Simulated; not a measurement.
**A vibration from a frozen displacement in CsCaH₃**

These are results of DFT PBEsol, scalar-relativistic, plane waves, PAW, not measurements. The runs took a 420 eV cutoff, a Γ-centred 6×6×6 mesh and Gaussian smearing (0.05 eV). Spin–orbit coupling is left out, which matters for the heavy elements here. No spin polarisation. Energies are free energies at this smearing, counted from the undisturbed cell; pressure is positive in compression.

The starting cell (as given, not relaxed at this level; it stands at -1.2 GPa, and it needn't be the usual structure):

```yaml
crystal:
  lattice:
    - [4.62119, 0.00000, 0.00000]
    - [0.00000, 4.62119, 0.00000]
    - [0.00000, 0.00000, 4.62119]
  atoms:
    - { symbol: Cs, position: [0.00000, 0.00000, 0.00000] }
    - { symbol: Ca, position: [0.50000, 0.50000, 0.50000] }
    - { symbol: H, position: [0.50000, 0.00000, 0.50000] }
    - { symbol: H, position: [0.00000, 0.50000, 0.50000] }
    - { symbol: H, position: [0.50000, 0.50000, 0.00000] }
```

Every Ca atom is moved by x along the Cartesian unit vector (-0.577, -0.577, -0.577); the cell and all other atoms stay fixed. The cell's volume is 98.69 Å³; the moved atoms weigh 40.078 u together and the others 135.929 u. Some rows repeat others by symmetry and weren't run.

```
  x (Å)  ΔE (meV/cell) total force on the moved atoms along the move (eV/Å) pressure (GPa)
-0.2000          84.66                                                0.8426         -0.9542
-0.1750          64.89                                                0.7389         -1.0128
-0.1500          47.72                                                0.6346         -1.0640
-0.1250          33.17                                                0.5297         -1.1076
-0.1000          21.24                                                0.4244         -1.1435
-0.0750          11.95                                                0.3185         -1.1716
-0.0500           5.31                                                0.2125         -1.1917
-0.0250           1.33                                                0.1063         -1.2038
 0.0000           0.00                                                0.0000         -1.2078
 0.0250           1.33                                               -0.1063         -1.2038
 0.0500           5.31                                               -0.2125         -1.1917
 0.0750          11.95                                               -0.3185         -1.1716
 0.1000          21.24                                               -0.4244         -1.1435
 0.1250          33.17                                               -0.5297         -1.1076
 0.1500          47.72                                               -0.6346         -1.0640
 0.1750          64.89                                               -0.7389         -1.0128
 0.2000          84.66                                               -0.8426         -0.9542
```

Problem. What frequency belongs to this motion?

Solution. The force constant is k = −dF/dx = 4.254 eV/Å², from the parabola through x = -0.0250, 0 and 0.0250. In every cell the moved atoms swing against the rest, so the mass is μ = m₁m₂/(m₁ + m₂) = 30.952 u, and ν̃ = 521.5 cm⁻¹ × √(|k|/μ) = 193 cm⁻¹, at this cell's pressure of -1.2 GPa. The pattern needn't be a normal mode: ν̃² is then a weighted mean of the squared nonzero frequencies at the zone centre of this cell, taken without macroscopic field, so it lies between the lowest and the highest of them.

Problem. How far does the harmonic law reach?

Solution. At x = -0.200 Å, kx²/2 = 85.08 meV against the computed 84.66 meV (-0.5 %): the well is still close to harmonic there.

Problem. The pressure changes with x². What does that say about the frequency under compression?

Solution. With E = k(V)x²/2, k ∝ V^(−2γ) and x scaling with the cell as V^(1/3), P − P0 = −∂E/∂V = (2γ − 2/3) ΔE/V. At x = 0.0500 Å, V(P − P0) = 98.69 × 0.01613 / 160.2 eV = 9.93 meV and ΔE = 5.31 meV, so γ = 1/3 + V(P − P0)/(2ΔE) = 1.27. This is the Grüneisen parameter of the motion under uniform scaling of the cell: shrinking the cell evenly by 1 % in volume raises the frequency by about 1.27 %.

Run times: 9 of the runs behind this (PBEsol single point; inputs of 5 atoms) needed 2.1 to 5.2 s of wall time each (median 5 s), on one thread (processor not recorded). The program was a development build.
